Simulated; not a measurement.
A cold calorimeter or bolometer resolves small energies when its absorber holds little heat, and in an insulator that falls as (T/Θ)³.

Si serves as the reference. A cube of 10 mm edge at 0.3 K; all rows have a gap at this level.

Methods, by column: Debye temperature: r²SCAN, elastic tensor, Hill average; volume per atom, density: r²SCAN, relaxed cell.

Model phases, started by placing the elements on a structure type or from a typed cell, with no claim that they are known: 6H-BN. Runs started from generated or typed cells of the structure named: Si; AlSb; TiO2; MgSe; CsCl (for some of its values). No claim is made that these are known or stable phases: GaAlN2 (P-4m2, tP4). Over 15 meV/atom above the lowest phase of their formula at hand: 6H-BN (65 meV/atom above a layered BN, r²SCAN without a dispersion term, so this gap is uncertain). Spin–orbit coupling is left out unless named.

| crystal | Debye temperature (K) | V (Å³/atom) | density (g/cm³) |
|---|---|---|---|
| Si (diamond type), reference | 659 | 20.17 | 2.31 |
| AlSb (zinc blende) | 298 | 29.46 | 4.19 |
| 6H-BN | 1940 | 5.88 | 3.50 |
| Cs2AgBiBr6 (Fm-3m) | 142 | 36.50 | 4.83 |
| TiO2 (Pbca) | 706 | 10.72 | 4.12 |
| MgSe (rock salt) | 401 | 20.48 | 4.19 |
| CsCl (CsCl type) | 166 | 35.49 | 3.94 |
| GaAlN2 (P-4m2, tP4) | 753 | 10.89 | 4.75 |

Working rules: C per volume = 1944 J/(K·mol)(T/Θ)³/(0.6022 V) = 3228 (T/Θ)³/V; thermodynamic noise = √(k_B T² C_total); relative noise = noise/noise_ref.

Question: From the table, find C, noise and relative noise for Cs2AgBiBr6.

Answer: 
- C = 3228 × (0.3/142)³/36.50 = 8.339e-7 J/K per cm³
- noise: 0.3 × √(1.3806×10⁻²³ × 8.339e-7 × 1.00)/1.602×10⁻¹⁹ = 6354 eV
- relative noise: 6354/855.0 = 7.4

Question: Put the candidates in order of relative noise, lowest first.

Answer: The same steps for every row:

| crystal | C (J/K per cm³) | noise (eV) | noise (relative) |
|---|---|---|---|
| Si (diamond type), reference | 1.510e-8 | 855.0 | 1.00 |
| AlSb (zinc blende) | 1.118e-7 | 2327 | 2.7 |
| 6H-BN | 2.030e-9 | 313.5 | 0.37 |
| Cs2AgBiBr6 (Fm-3m) | 8.339e-7 | 6354 | 7.4 |
| TiO2 (Pbca) | 2.310e-8 | 1058 | 1.24 |
| MgSe (rock salt) | 6.600e-8 | 1788 | 2.1 |
| CsCl (CsCl type) | 5.369e-7 | 5100 | 6.0 |
| GaAlN2 (P-4m2, tP4) | 1.874e-8 | 952.5 | 1.11 |

By relative noise (lowest first): 6H-BN (0.37 ± 0.022), Si (1.00 ± 0.060), GaAlN2 (P-4m2, tP4) (1.11 ± 0.067), TiO2 (1.24 ± 0.074), MgSe (2.1 ± 0.13), AlSb (2.7 ± 0.16), CsCl (6.0 ± 0.36), Cs2AgBiBr6 (7.4 ± 0.45). The ± follows from allowances picked for this note (Debye temperature 4 %, volume per atom 1 %), carried to first order and added in quadrature, each row's own inputs moving alone; ≈ joins neighbours closer than their two ± added in quadrature. 1 of the 7 others clearly beat the reference on this figure.

Question: How does Debye temperature go with density in this set, and what is the usual reason?

Answer: The usual expectation is that Debye temperature falls with density (dense absorbers stop radiation well, but heavy atoms slow sound and lower Θ). These rows show that weakly (rank correlation −0.37 over 8 rows); without GaAlN2 (P-4m2, tP4) it is −0.63.

Θ comes from averaged elastic constants. Free carriers, two-level defects, nuclear spins and metal films add heat capacity that the Debye law lacks. Where several phases of a formula are at hand, those over 0.1 eV/atom above the lowest were not drawn (by r²SCAN where it compared them, else by the largest value; a layered or molecular lowest phase counts only with a dispersion term); other phases could lie lower still. Each row is the phase named, which need not be the stable one under ambient conditions or at 0.3 K: Cs2AgBiBr6 turns from cubic to tetragonal on cooling, and its row is for the cubic phase. Rows were sampled with a lean to familiar crystals, related or not, whatever their agreement with measurement; tables with many equal figures were not kept. Limits of the draw: gap over 1 eV but for Si, Ge and GaAs, no magnets; for moduli and speeds, an anisotropy index under 2.5, no layered crystals; no unfamiliar magnets, and cubic perovskites only if shown or known to be stable. As a rule kept out of such tables: 4f compounds, open-shell compounds run without a Hubbard term, cells found unstable in the tests at hand, cells close to a higher symmetry, and runs set to a pressure or over 12 % in volume from the crystal's fullest run.
